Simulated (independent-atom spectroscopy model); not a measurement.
Simulated ion backscattering from a thin film (Rutherford cross sections with L'Ecuyer screening, mean atomic weights, no energy loss or resonances); ideal resolution, and atoms about as light as the ion give no peak. Conditions: 2.3 MeV ⁴He ions, scattering angle 170°.

**Question.** Which composition gives this spectrum?

| energy (keV) | relative intensity |
| --- | --- |
| 491 | 0.11 |
| 2112 | 100.0 |

In this model the signal per atom, relative to the largest, is 0.00337 for the peak at 491, 1.00 for the peak at 2112.

A. ReB₂
B. Re₇B₃
C. Re₃B
D. Re₂B

**Answer.** C. Assignments: 491 B, 2112 Re. Intensity over signal per atom gives B 0.11/0.00337 ≈ 33, Re 100.0/1.00 ≈ 100, in the ratio 1 : 3.
